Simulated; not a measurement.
BeSe:
```
CELL_PARAMETERS angstrom
      3.61512     0.00000     0.00000
     -1.80756     3.13079     0.00000
      0.00000     0.00000     5.96395
ATOMIC_POSITIONS crystal
  Be 0.33333 0.66667 0.99936
  Se 0.66667 0.33333 0.12564
  Be 0.66667 0.33333 0.49936
  Se 0.33333 0.66667 0.62564
```

x, y and z are the axes in which the lattice vectors are written.

### Question
Give the high-frequency dielectric tensor and the Born effective charge tensors of the independent atoms from DFPT, PBEsol in a plane-wave PAW code.

### Answer

ε∞:
```
6.06  0.00  0.00
0.00  6.06  0.00
0.00  0.00  6.22
```
Z* of atom 1 (Be), rows: field, columns: displacement, in e:
```
1.45  0.00  0.00
0.00  1.45  0.00
0.00  0.00  1.56
```
Z* of atom 2 (Se), rows: field, columns: displacement, in e:
```
-1.45   0.00   0.00
 0.00  -1.45   0.00
 0.00   0.00  -1.56
```

Space group P6_3mc (wurtzite). The start of the workflow was typed in or built on a structure type; neither database checked (COD, Materials Project) lists it. COD files the formula under space group No. 216, so this cell is another polymorph or a model. Whether it is the stable phase at ambient conditions was not checked. Symmetry was held in the PBEsol relaxation; of distortions, only those at the zone centre were tested. Scalar-relativistic: spin–orbit coupling is off unless named, which matters more the heavier the elements.

Potentials: the earlier of the program's two PAW sets. The files were generated under PBE; for other functionals the program regenerates the frozen cores, and for LDA and PBEsol the local potential too.
